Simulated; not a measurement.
The relaxed structure here is a generated cell of Zr: the first start was made by placing the elements on the sites of the omega structure type, and the end keeps that structure. It is that of ω-Zr, a known phase that forms under pressure. The form stable at ambient conditions, α-Zr, is hexagonal close-packed (space group No. 194).

One stationary structure of Zr. Space group P6/mmm (No. 191). Level of theory: PBE (plane waves to 420 eV, PAW, scalar-relativistic).

Space group P6/mmm (No. 191); a = b = 5.0434 Å, c = 3.1480 Å, α = β = 90.00°, γ = 120.00°

```csv
atom,site,symmetry,x,y,z
Zr,1a,6/mmm,0.0000,0.0000,0.0000
Zr,2d,-6m2,0.3333,0.6667,0.5000
```

- Volume per atom = 23.11 Å³
- Band gap = zero (metallic)
- Density of states at the Fermi level = about 0.95 states/eV/atom (0.05 eV Fermi–Dirac broadening, 11×11×15 k-mesh)
- Shortest distances = Zr–Zr 2.91 Å
- k-mesh = 11×11×15

The run was done without spin polarisation.

The run could not lose the symmetry of its start, so the end can be a saddle point.

All atoms sit on sites fixed by symmetry, so only the cell could relax.
